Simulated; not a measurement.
## TiAlNi: start and end of a relaxation

Recipe of this trial structure of TiAlNi: random cell by space group and Wyckoff sites (P4/mmm, No. 123). Its size is a rough estimate.

start.cif

```cif
data_structure
_symmetry_space_group_name_H-M 'P4/mmm'
_symmetry_Int_Tables_number 123
_cell_length_a 3.2334
_cell_length_b 3.2334
_cell_length_c 4.3733
_cell_angle_alpha 90.000
_cell_angle_beta 90.000
_cell_angle_gamma 90.000
_cell_volume 45.72
loop_
_atom_site_label
_atom_site_type_symbol
_atom_site_symmetry_multiplicity
_atom_site_Wyckoff_symbol
_atom_site_fract_x
_atom_site_fract_y
_atom_site_fract_z
_atom_site_occupancy
Ti1 Ti 1 b 0.00000 0.00000 0.50000 1
Al1 Al 1 a 0.00000 0.00000 0.00000 1
Ni1 Ni 1 c 0.50000 0.50000 0.00000 1
```

Level of theory: DFT PBE, scalar-relativistic, plane waves, PAW. Cutoff 420 eV, Gaussian smearing, Γ-centred meshes. Cell and atoms relax first on a coarse mesh and then on a finer one. In between, the cell is made exact in the group found at 0.06 Å. In metals the finer mesh still leaves noise of several meV/atom or more. The steps can't lower the symmetry of their start. Collinear spin, starting moments Ni 2.0 μB.

end.cif

```cif
data_structure
_symmetry_space_group_name_H-M 'P4/mmm'
_symmetry_Int_Tables_number 123
_cell_length_a 3.1806
_cell_length_b 3.1806
_cell_length_c 5.1038
_cell_angle_alpha 90.000
_cell_angle_beta 90.000
_cell_angle_gamma 90.000
_cell_volume 51.63
loop_
_atom_site_label
_atom_site_type_symbol
_atom_site_symmetry_multiplicity
_atom_site_Wyckoff_symbol
_atom_site_fract_x
_atom_site_fract_y
_atom_site_fract_z
_atom_site_occupancy
Ti1 Ti 1 b 0.00000 0.00000 0.50000 1
Al1 Al 1 a 0.00000 0.00000 0.00000 1
Ni1 Ni 1 c 0.50000 0.50000 0.00000 1
```

The symmetry stays P4/mmm (No. 123). The volume per atom grows by 12.9 %, from 15.2 to 17.2 Å³. The shortest distance goes from 2.19 Å (Ti–Al) to 2.25 Å (Al–Ni). The ratio c/a of the conventional cell changes by a factor of 1.19. The energy falls by about 0.37 eV/atom (the start's value is from the coarse mesh).

| Property | Result |
| --- | --- |
| Volume per atom | 17.21 Å³ |
| Density | 4.29 g/cm³ |
| Energy over the elements | +0.43 eV/atom |
| Gap on the 14×14×10 mesh of the 3-atom cell | 0 eV (a metal) |
| Net moment per atom | 0.39 μB |
| Moment by site | Ti 0.8 μB |

Energies over the elements count from the elements' standard structures at the same level, with no fitted energy shifts. A positive value: parting into the elements would lower its energy.

The last run used collinear spin and Gaussian smearing of 0.10 eV. Another magnetic order may lie lower. Symmetry constrained the relaxation, so the result can be a saddle point. In all, the 3 runs took 110 s on 1 thread of Intel(R) Xeon(R) Platinum 8488C (Sapphire Rapids), with other jobs on the host. Site moments count only spheres around the atoms; the net moment includes the space between them.
